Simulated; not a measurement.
BaTiO₃:
```xyz
5
Lattice="0.0000 2.8291 -2.8395 0.0000 2.8291 2.8395 3.9498 0.0000 0.0000" Properties=species:S:1:pos:R:3 pbc="T T T"
Ba     0.0000     2.8291    -2.8181
Ti     1.9749     2.8291     0.0939
O      1.9749     4.2183     1.3392
O      1.9749     1.4398     1.3392
O      0.0000     2.8291    -0.0684
```

Relaxed with PBEsol.

Problem. Give the optical modes at the zone centre with their infrared activity from DFPT, the unnamed program at the PBEsol level (PAW).

Solution. Transverse frequencies, without the LO–TO term; a row sums one degenerate level.

| ω (cm⁻¹) | degeneracy | IR ((D/Å)²/amu) | activity | symmetry |
|---|---|---|---|---|
| 72i | 1 | 75.33 | IR | B1 |
| 163 | 1 | 10.35 | IR | B2 |
| 167 | 1 | 5.67 | IR | A1 |
| 170 | 1 | 1.81 | IR | B1 |
| 240 | 1 | 52.89 | IR | B2 |
| 277 | 1 | 0.75 | IR | B2 |
| 281 | 1 | 40.15 | IR | A1 |
| 287 | 1 | 0.00 | IR-inactive | A2 |
| 295 | 1 | 2.10 | IR | A1 |
| 468 | 1 | 4.18 | IR | B1 |
| 476 | 1 | 9.18 | IR | B2 |
| 519 | 1 | 10.87 | IR | A1 |

Problem. How high does the top mode go among those that the LO–TO term moves?

Solution. 669 cm⁻¹ for q along x, 700 cm⁻¹ for q along y, 693 cm⁻¹ for q along z.

Space group Amm2. This is a known low-temperature phase of the composition, computed here at zero pressure and temperature. The cell was relaxed with PBEsol under the symmetry of its start. At this level the phase is dynamically unstable (imaginary phonons). The run is not spin-polarised. Spin–orbit coupling is left out wherever it is not named.

Potentials: the earlier of the program's two PAW sets. The files were generated under PBE; for other functionals the program regenerates the frozen cores, and for LDA and PBEsol the local potential too.
